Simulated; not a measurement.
Vacancy hop by nudged elastic band: CaIn₂Au

The command:

```bash
dft run input.yaml --threads 4 --pin off --max-ram 8192MiB --backend cpu --events-out ev --progress --plain --runs-dir out
```

input.yaml:

```yaml
crystal:
  lattice:
    - [9.055164, 0.0, 0.0]
    - [2.263791, -5.331702, 0.0]
    - [0.0, 0.0, -7.537106]
  atoms:
    - { symbol: In, position: [0.17832091, 0.28111643, 0.94693381] }
    - { symbol: In, position: [0.3146816, 0.73267369, 0.4519523] }
    - { symbol: In, position: [0.31240513, 0.73701256, 0.04929346] }
    - { symbol: In, position: [0.17756639, 0.27308153, 0.5488164] }
    - { symbol: Au, position: [0.39506202, 0.42474273, 0.74784216] }
    - { symbol: Au, position: [0.10488845, 0.57957969, 0.24997555] }
    - { symbol: Ca, position: [0.03858353, 0.85045829, 0.75529455] }
    - { symbol: Ca, position: [0.46557529, 0.14684292, 0.24797945] }
    - { symbol: In, position: [0.68295357, 0.27645035, 0.95122284] }
    - { symbol: In, position: [0.82053997, 0.72787227, 0.45163935] }
    - { symbol: In, position: [0.81907724, 0.72159144, 0.05314456] }
    - { symbol: In, position: [0.68063959, 0.26288222, 0.55007216] }
    - { symbol: Au, position: [0.89414765, 0.41902932, 0.74823465] }
    - { symbol: Au, position: [0.60203151, 0.57944905, 0.24611653] }
    - { symbol: Ca, position: [0.96136285, 0.15126448, 0.25303791] }
kpoints:
  mp_grid: { grid: [2, 3, 2] }
magnetization:
  spin_polarized: false
scf:
  occupations: { method: fermi_dirac, width: 0.05 }
hamiltonian:
  pseudopotentials: { kind: paw }
  xc: pbe
basis:
  ecutwfc: 420
neb:
  images: 3
  relax_end_points: true
  climbing: true
  f_tol: 0.1
  max_iterations: 40
  order_check: false
  final_atoms:
    - { symbol: In, position: [0.17832091, 0.28111643, 0.94693381] }
    - { symbol: In, position: [0.3146816, 0.73267369, 0.4519523] }
    - { symbol: In, position: [0.31240513, 0.73701256, 0.04929346] }
    - { symbol: In, position: [0.17756639, 0.27308153, 0.5488164] }
    - { symbol: Au, position: [0.39506202, 0.42474273, 0.74784216] }
    - { symbol: Au, position: [0.10488845, 0.57957969, 0.24997555] }
    - { symbol: Ca, position: [0.03858353, 0.85045829, 0.75529455] }
    - { symbol: Ca, position: [0.53490834, -0.14052682, -0.24955967] }
    - { symbol: In, position: [0.68295357, 0.27645035, 0.95122284] }
    - { symbol: In, position: [0.82053997, 0.72787227, 0.45163935] }
    - { symbol: In, position: [0.81907724, 0.72159144, 0.05314456] }
    - { symbol: In, position: [0.68063959, 0.26288222, 0.55007216] }
    - { symbol: Au, position: [0.89414765, 0.41902932, 0.74823465] }
    - { symbol: Au, position: [0.60203151, 0.57944905, 0.24611653] }
    - { symbol: Ca, position: [0.96136285, 0.15126448, 0.25303791] }
```

Origin of the cell: a database entry, scaled a little.

The cell is 2×1×1 cells of CaIn2Au with one Ca taken out; atom 8 (Ca) hops into the empty site, 4.05 Å away before the end points are relaxed. All atoms were shaken by about 0.02 Å first.

Output (shortened):

```
SCF iter   1: F=—  HF=-102836.625997 eV  Δρ=2.61e-3  dr2=7.66e-2  defer=49
SCF iter   2: F=—  HF=-102836.617962 eV  Δρ=1.51e-3  dr2=1.27e-2  defer=83
SCF iter   3: F=—  HF=-102836.617123 eV  Δρ=1.06e-3  dr2=6.16e-3  defer=83
[… 2 lines left out …]
SCF iter   6: F=—  HF=-102836.615979 eV  Δρ=2.40e-5  dr2=3.56e-6  defer=83
SCF iter   7: F=—  HF=-102836.615980 eV  Δρ=8.20e-6  dr2=3.95e-7  defer=83
SCF iter   8: F=-102836.615980 eV  HF=-102836.615980 eV  Δρ=3.15e-6  dr2=6.76e-8
NEB iter   1: max|band force component| = 2.134e0 eV/Å  barrier→ = 2.8751 eV  barrier← = 2.8751 eV  Δτ_max = 0.2000 Å  (44 SCF iters)
NEB iter   2: max|band force component| = 6.655e-1 eV/Å  barrier→ = 1.7126 eV  barrier← = 1.7126 eV  Δτ_max = 0.1535 Å  (27 SCF iters)
NEB iter   3: max|band force component| = 3.274e-1 eV/Å  barrier→ = 1.4030 eV  barrier← = 1.4030 eV  CI = image 2  Δτ_max = 0.1972 Å  (27 SCF iters)
NEB iter   4: max|band force component| = 1.339e-1 eV/Å  barrier→ = 1.2167 eV  barrier← = 1.2167 eV  CI = image 2  Δτ_max = 0.1305 Å  (27 SCF iters)
NEB iter   5: max|band force component| = 7.467e-2 eV/Å  barrier→ = 1.1508 eV  barrier← = 1.1508 eV  CI = image 2  Δτ_max = 0.1650 Å  (24 SCF iters)
NEB iter   6: max|band force component| = 4.184e-1 eV/Å  barrier→ = 1.1362 eV  barrier← = 1.1362 eV  CI = image 2  Δτ_max = 0.0824 Å  (9 SCF iters)
NEB iter   7: max|band force component| = 2.541e-1 eV/Å  barrier→ = 1.1448 eV  barrier← = 1.1448 eV  CI = image 2  Δτ_max = 0.0632 Å  (24 SCF iters)
NEB iter   8: max|band force component| = 5.393e-2 eV/Å  barrier→ = 1.1123 eV  barrier← = 1.1123 eV  CI = image 2  Δτ_max = 0.0227 Å  (22 SCF iters)
NEB iter   9: max|band force component| = 9.124e-2 eV/Å  barrier→ = 1.1092 eV  barrier← = 1.1092 eV  CI = image 2  Δτ_max = 0.0321 Å  (7 SCF iters)
NEB iter  10: max|band force component| = 1.946e-1 eV/Å  barrier→ = 1.1081 eV  barrier← = 1.1081 eV  CI = image 2  Δτ_max = 0.0181 Å  (7 SCF iters)
NEB iter  11: max|band force component| = 1.443e-2 eV/Å  barrier→ = 1.1077 eV  barrier← = 1.1077 eV  CI = image 2  Δτ_max = 0.0000 Å  (20 SCF iters)
--- NEB band (5 images, 11 band iterations, 238 SCF iterations, 63 more in tests of the images' electronic states and relaxations of end points) ---
  forward barrier  = 1.107707 eV
  backward barrier = 1.107702 eV
  lagrangian_above_aufbau_ev (what the smearing adds, to first order; not taken off the barriers): saddle image -0.030508 eV, end points -0.043657 and -0.043621 eV
  climbing image's point = of an order that was not read
  energies are F+E_penalty+E_count in eV, relative to image 0
  image     s (Å)  Δ vs image 0  max|band force component| (eV/Å)
      0    0.0000      0.000000                                 —
      1    1.4820      0.319712                          1.047e-2
  *   2    2.9636      1.107707                          1.443e-2
      3    4.4509      0.314578                          9.917e-3
      4    5.9386      0.000005                                 —
```

The converged band:

```
image  path over all atoms (Å)  ΔF (eV)  Ca x      y  z (Å)
    0                     0.00    0.000  4.53  -0.82  -1.88
    1                     1.48    0.320  4.57  -0.65  -1.16
    2                     2.96    1.108  4.52  -0.01   0.00
    3                     4.45    0.315  4.47   0.64   1.16
    4                     5.94    0.000  4.51   0.81   1.88
```

Relaxed start, forces in eV/Å:

```xyz
15
Lattice="9.055 0.000 0.000 2.264 -5.332 0.000 0.000 0.000 -7.537" Properties=species:S:1:pos:R:3:forces:R:3 pbc="T T T" image=0
In    2.269   -1.421   -7.177   -0.005    0.002    0.002
In    4.606   -3.892   -3.455    0.006    0.003    0.000
In    4.602   -3.896   -0.320    0.003    0.001    0.001
In    2.277   -1.416   -4.132   -0.011    0.000   -0.002
Au    4.484   -2.163   -5.659    0.003    0.000   -0.001
Au    2.242   -3.107   -1.889   -0.001    0.000    0.005
Ca    2.252   -4.502   -5.650   -0.003   -0.003   -0.002
Ca    4.534   -0.822   -1.881    0.007    0.000    0.003
In    6.794   -1.493   -7.112   -0.004    0.000   -0.001
In    8.961   -3.948   -3.452   -0.003    0.001   -0.001
In    8.963   -3.945   -0.314    0.002    0.000    0.001
In    6.787   -1.492   -4.195    0.000   -0.003    0.002
Au    9.093   -2.229   -5.648   -0.001   -0.002   -0.003
Au    6.784   -3.067   -1.884    0.002    0.000    0.002
Ca    9.011   -0.803   -1.887    0.005    0.001   -0.006
```

Highest image (2), forces in eV/Å:

```xyz
15
Lattice="9.055 0.000 0.000 2.264 -5.332 0.000 0.000 0.000 -7.537" Properties=species:S:1:pos:R:3:forces:R:3 pbc="T T T" image=2
In    1.868   -1.475   -7.186   -0.002    0.002   -0.007
In    4.811   -3.911   -3.440    0.005    0.000    0.013
In    3.982   -3.902   -0.565   -0.005    0.004   -0.015
In    2.866   -1.246   -4.295   -0.001    0.005    0.003
Au    4.754   -2.507   -5.945    0.003   -0.001    0.000
Au    2.121   -3.210   -2.491    0.011   -0.002    0.008
Ca    2.233   -4.399   -5.336    0.001   -0.003   -0.001
Ca    4.520   -0.007    0.000    0.000    0.001   -0.001
In    7.323   -1.444   -6.974   -0.001   -0.006   -0.007
In    8.438   -4.101   -3.245   -0.003   -0.006    0.004
In    9.435   -3.871   -0.353    0.003   -0.002    0.002
In    6.493   -1.435   -4.102   -0.003    0.001    0.004
Au    9.183   -2.136   -5.048   -0.003    0.001   -0.008
Au    6.550   -2.840   -1.595   -0.003    0.000   -0.001
Ca    9.071   -0.947   -2.205   -0.002    0.003    0.005
```

Relaxed end, forces in eV/Å:

```xyz
15
Lattice="9.055 0.000 0.000 2.264 -5.332 0.000 0.000 0.000 -7.537" Properties=species:S:1:pos:R:3:forces:R:3 pbc="T T T" image=4
In    2.341   -1.400   -7.223    0.001   -0.001    0.001
In    4.514   -3.857   -3.345    0.001    0.005   -0.001
In    4.515   -3.856   -0.428   -0.001    0.003    0.000
In    2.343   -1.400   -4.087   -0.001   -0.002    0.001
Au    4.519   -2.281   -5.655   -0.001    0.002    0.000
Au    2.214   -3.117   -1.886    0.000    0.004    0.000
Ca    2.292   -4.543   -5.655   -0.005   -0.003    0.000
Ca    4.506    0.807    1.882   -0.001    0.002    0.000
In    6.699   -1.451   -7.222    0.000   -0.002   -0.004
In    9.033   -3.925   -3.407   -0.002   -0.005   -0.003
In    9.033   -3.925   -0.365   -0.001   -0.005    0.002
In    6.697   -1.451   -4.087    0.002   -0.002    0.003
Au    9.061   -2.239   -5.654    0.001    0.000    0.000
Au    6.817   -3.184   -1.886    0.011    0.005    0.000
Ca    9.053   -0.844   -1.887   -0.003   -0.001    0.000
```

Barrier of this path: 1.11 eV forwards, 1.11 eV backwards, after 11 band iterations.

Caveats: no spin-orbit coupling, though heavy elements are present; the k mesh is coarse if the cell is a metal; a small cell with a neutral vacancy and no spin, whose shape can make like sites unlike; the cell is held at a rescaled volume, and strain moves barriers; the hop was drawn among near neighbours and need not be the easiest path; few images and a loose tolerance, and neither the top nor the ends were tested for their order.

Time: 5.2 min on 4 threads of Intel(R) Xeon(R) Platinum 8175M CPU @ 2.50GHz (Skylake/Cascade Lake), on a shared host, peak memory 2.2 GiB, from the program's own first density.
